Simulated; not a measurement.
Input file for the program:

Input:
```yaml
crystal:
  lattice:
    - [5.7750291839, 0.0, 0.0]
    - [0.0, 3.7160716135, 0.0]
    - [0.0, 0.0, 6.6699296238]
  atoms:
    - { symbol: Co, position: [0.1393877124, 0.75, 0.9333417748] }
    - { symbol: Co, position: [0.8606122876, 0.25, 0.0666582252] }
    - { symbol: Co, position: [0.3606122876, 0.25, 0.4333417748] }
    - { symbol: Co, position: [0.6393877124, 0.75, 0.5666582252] }
    - { symbol: Mo, position: [0.966924645, 0.25, 0.6695515168] }
    - { symbol: Mo, position: [0.033075355, 0.75, 0.3304484832] }
    - { symbol: Mo, position: [0.533075355, 0.75, 0.1695515168] }
    - { symbol: Mo, position: [0.466924645, 0.25, 0.8304484832] }
    - { symbol: P, position: [0.2330934061, 0.25, 0.1195414221] }
    - { symbol: P, position: [0.7669065939, 0.75, 0.8804585779] }
    - { symbol: P, position: [0.2669065939, 0.75, 0.6195414221] }
    - { symbol: P, position: [0.7330934061, 0.25, 0.3804585779] }
kpoints:
  mp_grid: { grid: [7, 11, 6] }
  band_path:
    path:
      - [[0.0, 0.0, 0.0], [0.5, 0.0, 0.0], [0.5, 0.5, 0.0], [0.0, 0.5, 0.0], [0.0, 0.0, 0.0], [0.0, 0.0, 0.5], [0.5, 0.0, 0.5], [0.5, 0.5, 0.5], [0.0, 0.5, 0.5], [0.0, 0.0, 0.5]]  # Γ-X-S-Y-Γ-Z-U-R-T-Z
      - [[0.5, 0.0, 0.0], [0.5, 0.0, 0.5]]  # X-U
      - [[0.0, 0.5, 0.0], [0.0, 0.5, 0.5]]  # Y-T
      - [[0.5, 0.5, 0.0], [0.5, 0.5, 0.5]]  # S-R
    npoints: 9
hamiltonian:
  xc: r2scan
  pseudopotentials: { kind: paw }
scf:
  n_extra_bands: 24
  convergence: { dr2_threshold: 0.0000000001 }
  occupations: { method: gaussian, width: 0.05 }
checkpoint: { write: metal.run }
output:
  forces: true
  stress: true
  eigenvalues: true
  cutoff_correction: 700 eV
  dos:
    e_range: [-15.0, 12.0]
    de: 0.05
    nscf_kmesh: { grid: [11, 17, 10] }
    projected: { site_lists: { cell: [Co, Mo, P] } }
```

Output (shortened):

```
Pseudopotential: Co, paw, valence charge 17
Pseudopotential: Mo, paw, valence charge 14
Pseudopotential: P, paw, valence charge 5
Functional definition: r2SCAN
Crystal: 12 atoms, lattice volume = 143.140 Å³
Basis set: ecut = 500 eV, 3641 PW (Γ), exchange–correlation on 180×120×200 points (64 copies of the dense FFT grid, shifted against one another)
Bands: 96, of which v1, the nominal top of the filled ones, is band 72 counted from 1 (71 counted from 0)
Symmetry: 8 space group operations
Space group: Pnma (ITA 62), of the structure as read, at distance tolerance 5.2e-5 Å
k-points: 96 of 462
SCF iter   1: F=—  HF=-43439.684705 eV  |F-HF|=—  |Δ(HF+E_count)|=         —  Δρ=2.79e-2  dr2=1.06e0  dr2_τ=3.31e-1  ethr=1.77e-3  ⟨swp⟩=6.0  Hψ=35876  notcnv=0  defer=90
preconditioner: auto → Kerker (q_TF=auto, 2.731 Å⁻¹)
SCF iter   2: F=—  HF=-43440.168546 eV  |F-HF|=—  |Δ(HF+E_count)|=   4.84e-1  Δρ=5.73e-2  dr2=3.87e0  dr2_τ=9.57e-2  ethr=7.36e-4  ⟨swp⟩=2.1  Hψ=13828  notcnv=0  defer=1563  recentre
SCF iter   3: F=—  HF=-43439.952343 eV  |F-HF|=—  |Δ(HF+E_count)|=   2.16e-1  Δρ=1.37e-2  dr2=2.21e-1  dr2_τ=3.53e-3  ethr=7.36e-4  ⟨swp⟩=2.0  Hψ=11080  notcnv=0  defer=1563
SCF iter   4: F=—  HF=-43439.948901 eV  |F-HF|=—  |Δ(HF+E_count)|=   3.44e-3  Δρ=3.31e-3  dr2=5.77e-3  dr2_τ=7.49e-4  ethr=1.53e-4  ⟨swp⟩=1.5  Hψ=10613  notcnv=0  defer=1561
SCF iter   5: F=—  HF=-43439.951468 eV  |F-HF|=—  |Δ(HF+E_count)|=   2.57e-3  Δρ=2.70e-3  dr2=7.49e-3  dr2_τ=3.91e-4  ethr=4.00e-6  ⟨swp⟩=2.0  Hψ=11829  notcnv=0  defer=1561
SCF iter   6: F=—  HF=-43439.951656 eV  |F-HF|=—  |Δ(HF+E_count)|=   1.89e-4  Δρ=3.61e-4  dr2=1.14e-4  dr2_τ=1.74e-5  ethr=4.00e-6  ⟨swp⟩=2.0  Hψ=9542  notcnv=0  defer=1561
SCF iter   7: F=—  HF=-43439.951684 eV  |F-HF|=—  |Δ(HF+E_count)|=   2.80e-5  Δρ=3.78e-4  dr2=1.57e-4  dr2_τ=6.15e-6  ethr=7.90e-8  ⟨swp⟩=2.0  Hψ=11616  notcnv=0  defer=1561
SCF iter   8: F=—  HF=-43439.951703 eV  |F-HF|=—  |Δ(HF+E_count)|=   1.91e-5  Δρ=2.11e-4  dr2=5.67e-5  dr2_τ=1.23e-6  ethr=7.90e-8  ⟨swp⟩=2.0  Hψ=12598  notcnv=0  defer=1561
SCF iter  14: F=-43439.951697 eV  HF=-43439.951697 eV  |F-HF|=2.18e-11  |Δ(HF+E_count)|=  1.46e-11  Δρ=1.22e-7  dr2=1.81e-11  dr2_τ=1.95e-12  ethr=1.00e-12  ⟨swp⟩=9.7  Hψ=40155  notcnv=0
SCF 1 converged in 14 iterations: F = -43439.951697 eV  dr2 = 1.81e-11
NSCF: frozen V_eff on 112 k-points
NSCF: frozen V_eff on 324 k-points
SCF converged after 14 iterations
Free energy (F): -43439.951697 eV
Harris-Foulkes:  -43439.951697 eV  (|F-HF|=2.18e-11)
Internal energy: -43439.946015 eV  (E = F + TS)
E sigma→0 (E₀):  -43439.948856 eV
Entropy (-TS):   -0.005682 eV (-0.474 meV/atom)
Estimated correction to a cutoff of 700 eV: -0.017254 eV
Fermi energy:    19.942265 eV
--- Per-component energies (eV) ---
  E_band       = -1111.851958
  E_kinetic    = 3912.100239
  E_local      = -16750.678286  (includes V_loc(G=0)·N_el)
  E_nonlocal   = 2531.485557
  E_hartree    = 6973.444035
  E_xc         = -1597.415483
  E_vxc        = -2235.400364  (∫ρ·V_xc dr)
  E_paw        = -21276.094782  (= ΣΔE_a)
  E_vpaw       = -2656.954942  (= ΣTr[D̂ρ^β])
  E_aug_tail   = 0.000155  (compensation charges beyond the density's cutoff)
  E_vtau       = 140.708006  (kinetic-family band-sum trace: ∫τ·v_τ [+ j·A + Jᵃ·Aᵃ] dr)
  E_ewald      = -17230.358441
  E_core_change = -2.429008  (= ΣΔE_core)
  E_smearing   = -0.005682  (= −TS)
  E_closure    =  0.000000  (closes the sum)
  Σ components = -43439.951697   (vs F -43439.951697, Δ=0.00e0)
  [band-id]    e_kinetic+e_local+e_nonlocal+2·e_hartree+e_vxc+e_vpaw+e_augmentation_tail+e_vtau = -1111.851565   (vs E_band -1111.851958, Δ=3.92e-4)
--- Forces (eV/Å), atoms counted from 1 ---
  atom   1  Co    -0.00071765     0.00000000    -0.00283187
  atom   2  Co     0.00071765     0.00000000     0.00283187
  atom   3  Co     0.00071765     0.00000000    -0.00283187
  atom   4  Co    -0.00071765     0.00000000     0.00283187
  atom   5  Mo     0.00072916     0.00000000    -0.00056682
  atom   6  Mo    -0.00072916     0.00000000     0.00056682
  atom   7  Mo    -0.00072916     0.00000000    -0.00056682
  atom   8  Mo     0.00072916     0.00000000     0.00056682
  atom   9  P      0.00379087     0.00000000     0.00093905
  atom  10  P     -0.00379087     0.00000000    -0.00093905
  atom  11  P     -0.00379087     0.00000000     0.00093905
  atom  12  P      0.00379087     0.00000000    -0.00093905
  max |Σ_I F_I| component: 1.73e-18 eV/Å
--- Stress (GPa, compression-positive) ---
        0.004243       0.000000       0.000000
        0.000000       0.003840       0.000000
        0.000000       0.000000       0.000388
  P = ⅓ Tr σ = 0.0028 GPa (0.028 kbar)
--- Band table (eV; the first three rows and the last of 96) ---
  k-point 0: bands = ["-78.7629", "-78.7629", "-78.7529", "-78.7529", "-43.2189", "-43.1893", "-43.1682", "-43.1360", "-40.7095", "-40.7089", "-40.7021", "-40.7019", "-40.6279", "-40.6268", "-40.5964", "-40.5960", "-40.5818", "-40.5809", "-40.5443", …
  k-point 1: bands = ["-78.7629", "-78.7629", "-78.7529", "-78.7529", "-43.2178", "-43.1938", "-43.1635", "-43.1372", "-40.7094", "-40.7090", "-40.7021", "-40.7019", "-40.6278", "-40.6269", "-40.5963", "-40.5960", "-40.5817", "-40.5809", "-40.5443", …
  k-point 2: bands = ["-78.7629", "-78.7629", "-78.7529", "-78.7529", "-43.2145", "-43.2018", "-43.1550", "-43.1410", "-40.7094", "-40.7091", "-40.7020", "-40.7019", "-40.6276", "-40.6271", "-40.5963", "-40.5961", "-40.5816", "-40.5811", "-40.5443", …
  k-point 95: bands = ["-78.7586", "-78.7586", "-78.7572", "-78.7572", "-43.1807", "-43.1807", "-43.1702", "-43.1702", "-40.7062", "-40.7062", "-40.7052", "-40.7052", "-40.6246", "-40.6246", "-40.6214", "-40.6214", "-40.5551", "-40.5551", "-40.5513", …
```

Cost: very roughly 10 core-minutes on shared cores.

The first step of the workflow began from a Materials Project structure, measured or hypothetical; the Crystallography Open Database copy checked does not list it. Its standing as an ambient phase is unchecked. The r²SCAN relaxation kept the symmetry of its start; its stability against distortions is not shown here. The run is not spin-polarised. Scalar-relativistic: spin–orbit coupling is off unless named, which matters more the heavier the elements.

Potentials: the later of the program's two PAW sets.

The program is a plane-wave DFT code.
